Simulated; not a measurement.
YN (rock salt), relaxed with HSE06 (plane waves, PAW): a = b = c = 4.882 Å, α = β = γ = 90.00°.

| Quantity | Value |
|---|---|
| gap (eV) | 1.08 |
| B₀ by P(V) fit (GPa) | 172 |

Q: The same phase is relaxed and computed with r²SCAN in the same code. What are the cell and these values now?

A: a = 4.896 Å, b = 4.896 Å, c = 4.896 Å, α = 90.00°, β = 90.00°, γ = 90.00°.

* **gap (eV)**: 0.58
* **B₀ by P(V) fit (GPa)**: 169

All cells were relaxed under the symmetry of their starts (and spin orders); stability against distortions was not tested throughout. Rows with no word on spin ran without spin polarisation. Scalar-relativistic: spin–orbit coupling is off unless named, which matters more the heavier the elements.

Potentials: the later of the program's two PAW sets.

The program is a plane-wave DFT code.
